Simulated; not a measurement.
Problem. Name crystals whose computed values (the unnamed program at the PBEsol level (PAW)) fall in these windows: Θ_D (K) 1100 to 1400; B₀ by P(V) fit (GPa) 280 to 330.

Solution. 

| crystal | Θ_D (K) | B₀ by P(V) fit (GPa) |
|---|---|---|
| Si3N4, Fd-3m (Si on 16c, Si on 8b, N on 32e) | 1290 | 308 |
Others may fit too.

The cell was relaxed under the symmetry of its start.

Potentials: the earlier of the program's two PAW sets. The files were generated under PBE; for other functionals the program regenerates the frozen cores, and for LDA and PBEsol the local potential too.
